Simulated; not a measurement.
CaF2 in space group Pnma (No. 62; Ca on 4c, F on 4c, F on 4c) under volume change, plane-wave PAW PBEsol, shape and atoms relaxed at each volume.

```
V (Å³/atom)  E − E(relaxed) (meV/atom)  P (GPa)  gap on the k-mesh (eV)
-----------  -------------------------  -------  ----------------------
11.095                            29.7     9.65                    8.12
11.461                            12.2     5.78                    8.07
11.827                             2.9     2.58                    7.93
12.192                             0.0    -0.01                    7.71
12.558                             2.4    -2.02                    7.49
12.924                             8.9    -3.56                    7.29
13.290                            18.3    -4.64                    7.09
```

### Question
What does a third-order Birch–Murnaghan fit give for V₀, B₀ and B′?

### Answer
V₀ = 12.20 Å³/atom, B₀ = 74.2 GPa, B′ = 7.0.

The workflow started from a Materials Project entry (that database holds measured and hypothetical structures alike); the Crystallography Open Database copy checked does not list it. It is not the phase usual at ambient conditions (space group No. 225). The cell was relaxed with PBEsol under the symmetry of its start; its stability against distortions is not shown here.

Potentials: the later of the program's two PAW sets.
